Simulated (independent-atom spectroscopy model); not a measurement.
**SmPdPb: ion backscattering**

Material: SmPdPb, density 10.924 g/cm³ (from a DFT-relaxed cell). Calculated for a thin film: kinematic factor at the mean atomic weight, Rutherford cross section in the laboratory frame with L'Ecuyer screening, area = atoms × cross section. Energy loss, isotope splitting and nuclear resonances are left out, resolution is ideal, and atoms about as light as the ion give no peak.

Conditions: 1.5 MeV ⁴He ions, scattering angle 150°.

```
energy (keV)  assignment  relative intensity  kinematic factor  cross section (b/sr)
        1303          Pd                31.8            0.8690                  5.52
        1358          Sm                57.6            0.9054                  9.99
        1396          Pb               100.0            0.9304                  17.4
```

Task: How do the shares of the listed intensity compare with the atomic fractions?

Result: Pb: 52.8 % of the intensity, 33.3 % of the atoms; Sm: 30.4 % of the intensity, 33.3 % of the atoms; Pd: 16.8 % of the intensity, 33.3 % of the atoms. The Rutherford cross section grows roughly as Z².
